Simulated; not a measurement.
**Bi$_{2}$Te$_{2}$Pt$_{3}$Pb$_{2}$ in the program, settings compared**

Run with:

```bash
dft run input.yaml --threads 1 --pin off --max-ram 2560MiB --backend cpu --events-out ev --progress --plain --runs-dir out
```

input.yaml:

```yaml
crystal:
  lattice:
    - [2.110784, 3.655983, 0.0]
    - [-2.110784, 3.655983, 0.0]
    - [0.0, 0.0, 16.798606]
  atoms:
    - { symbol: Bi, position: [0.0, 0.0, 0.19477] }
    - { symbol: Bi, position: [0.0, 0.0, 0.80523] }
    - { symbol: Pb, position: [0.33333, 0.33334, 0.60123] }
    - { symbol: Pb, position: [0.66667, 0.66666, 0.39877] }
    - { symbol: Te, position: [0.33333, 0.33334, 0.9106] }
    - { symbol: Te, position: [0.66667, 0.66666, 0.0894] }
    - { symbol: Pt, position: [0.33333, 0.33334, 0.29817] }
    - { symbol: Pt, position: [0.66667, 0.66666, 0.70183] }
    - { symbol: Pt, position: [0.0, 0.0, 0.5] }
  symmetry: { tolerance: 0.0003 }
kpoints:
  mp_grid: { grid: [5, 5, 1], shift: [0, 0, 0] }
magnetization:
  spin_polarized: false
scf:
  occupations: { method: fermi_dirac }
hamiltonian:
  pseudopotentials: { kind: paw }
  xc: pbe
basis:
  ecutwfc: 420
output:
  forces: true
  stress: true
  eigenvalues: true
```

Origin of the cell: a known structure type with other elements, at an estimated volume, so it need not be a known compound.

The smearing width isn't typed, so it takes its default of 0.1 eV.

Output of this run (shortened):

```
Warning: the atoms were moved onto the symmetric positions of the space group found under crystal.symmetry.tolerance 3.0e-4 (fractional; no operation is sought that the atoms, as they stand i […]
Pseudopotentials: kind: paw
Pseudopotential: Bi, paw, valence charge 15, recommended cutoff 420 eV (normal), Bi.paw
Pseudopotential: Pb, paw, valence charge 14, recommended cutoff 420 eV (normal), Pb.paw
Pseudopotential: Te, paw, valence charge 16, recommended cutoff 420 eV (normal), Te.paw
Pseudopotential: Pt, paw, valence charge 18, recommended cutoff 420 eV (normal), Pt.paw
Functional definition: PBE
  exchange = pbe_x(kappa = kappa, mu = beta*pi^2/3)
  correlation = pbe_c(beta = beta)
Crystal: 9 atoms, lattice volume = 259.269 Å³
Basis set: ecut = 420 eV, 5043 PW (Γ), exchange–correlation on 60×60×240 points (8 copies of the dense FFT grid, shifted against one another)
Bands: 87, of which v1, the nominal top of the filled ones, is band 72 counted from 1 (71 counted from 0)
[… 11 lines left out …]
Initial density: superposition of atomic densities (neutral atoms: chi_scale 0, normalization atom), corrected by the library's trained network
Functional: x = pbe(κ = 0.804, μ = 0.219515), c = pbe(β = 0.066725)
SCF iter   1: F=—  HF=-100134.907962 eV  Δρ=1.85e-3  dr2=1.22e-2  defer=2
SCF iter   2: F=—  HF=-100134.911078 eV  Δρ=1.32e-3  dr2=7.62e-3  defer=5
SCF iter   3: F=—  HF=-100134.909657 eV  Δρ=4.93e-4  dr2=1.24e-3  defer=5
SCF iter   4: F=—  HF=-100134.909514 eV  Δρ=9.88e-5  dr2=6.96e-5  defer=5
SCF iter   5: F=—  HF=-100134.909019 eV  Δρ=3.02e-5  dr2=3.45e-6  defer=5
SCF iter   6: F=—  HF=-100134.909019 eV  Δρ=1.15e-5  dr2=4.62e-7  defer=5
SCF iter   7: F=-100134.909019 eV  HF=-100134.909019 eV  Δρ=2.83e-6  dr2=2.09e-8
SCF 1 converged in 7 iterations: F = -100134.909019 eV  dr2 = 2.09e-8
SCF converged after 7 iterations
Free energy (F): -100134.909019 eV
Harris-Foulkes:  -100134.909019 eV  (|F-HF|=3.64e-9)
Internal energy: -100134.821125 eV  (E = F + TS)
E sigma→0 (E₀):  -100134.865072 eV
Entropy (-TS):   -0.087894 eV (-9.766 meV/atom)
Fermi energy:    10.885215 eV
--- Per-component energies (eV) ---
  E_band       = -1690.372132
  E_kinetic    = 3457.141444
  E_local      = -16410.781692  (includes V_loc(G=0)·N_el)
  E_nonlocal   = 1808.187197
  E_hartree    = 7000.689529
  E_xc         = -1772.346974
  E_vxc        = -1662.463318  (∫ρ·V_xc dr)
  E_paw        = -79833.731524  (= ΣΔE_a)
  E_vpaw       = -2883.835423  (= ΣTr[D̂ρ^β])
  E_aug_tail   = -0.000556  (compensation charges beyond the density's cutoff)
  E_ewald      = -14383.978549
  E_smearing   = -0.087894  (= −TS)
  Σ components = -100134.909019   (vs F -100134.909019, Δ=0.00e0)
--- Forces (eV/Å), atoms counted from 1 ---
  atom   1  Bi     0.000000     0.000000     1.182545
  atom   2  Bi    -0.000000    -0.000000    -1.182545
  atom   3  Pb     0.000000     0.000000    -0.042990
  atom   4  Pb    -0.000000    -0.000000     0.042990
  atom   5  Te     0.000000     0.000000     0.934000
  atom   6  Te    -0.000000    -0.000000    -0.934000
  atom   7  Pt     0.000000    -0.000000     0.246756
  atom   8  Pt    -0.000000     0.000000    -0.246756
  atom   9  Pt     0.000000     0.000000     0.000000
  max |Σ_I F_I| component: 2.22e-16 eV/Å
--- Stress (GPa, compression-positive) ---
       -2.525789       0.000000      -0.000000
        0.000000      -2.525789      -0.000000
       -0.000000      -0.000000      -1.980818
  P = ⅓ Tr σ = -2.3441 GPa (-23.441 kbar)
```

The same input was run again with these changes:

1. `scf.eigensolver.kind` default → davidson; `basis.precision` default → f64; `scf.algorithm` default → density_mixing
2. `crystal.symmetry` { tolerance: 0.0003 } → { detect: false }; `scf.mixing.preconditioner` default → local_kerker
3. `basis.ecutrho_ratio` default → 6; `scf.eigensolver.kind` default → davidson; `basis.precision` default → f64
4. `output.eigenvalues` misspelt as eigenvalue; `scf.max_iter` default → 100

| run | end | SCF iterations | P (GPa) | max force component (eV/Å) | gap on mesh (eV) | moment (μB) | ΔE(σ→0) (meV/atom) |
| --- | --- | --- | --- | --- | --- | --- | --- |
| base | converged | 7 | -2.34 | 1.183 | none | – | 0 |
| 1 | converged | 7 | -2.34 | 1.183 | none | – | 0.00 |
| 2 | converged | 10 | -2.34 | 1.183 | none | – | 0.00 |
| 3 | converged | 7 | -2.34 | 1.183 | none | – | 0.00 |
| 4 | input refused | 0 | – | – | – | – | – |

Energies are compared only where functional, datasets, charge and starting cell are the same.

Caveats of the base run: no moments, though an odd count or open d shells may carry them; no spin-orbit coupling, though heavy elements are present; the k mesh is coarse if the cell is a metal.

The base run ran for 2.5 s on 1 thread of AMD EPYC 9R45 96-Core Processor (Zen 5), on a shared host, peak memory 0.65 GiB, from the program's own first density.
